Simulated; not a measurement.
Li2Se:
```xyz
3
Lattice="0.0000 3.0031 3.0031 3.0031 0.0000 3.0031 3.0031 3.0031 0.0000" Properties=species:S:1:pos:R:3 pbc="T T T"
Li     1.5016     1.5016     1.5016
Li     4.5047     4.5047     4.5047
Se     0.0000     0.0000     0.0000
```

Relaxed with PBE.

Question: Give charges and volumes of the independent atoms from Bader basins, plane-wave PAW PBE.

Answer: 

```csv
atom,Bader charge (e),Bader volume (Å³)
Li1,+0.86,3.9
Se3,-1.72,46.3
```

Space group Fm-3m (anti-fluorite). The PBE relaxation kept the symmetry of its start.

Potentials: the later of the program's two PAW sets.
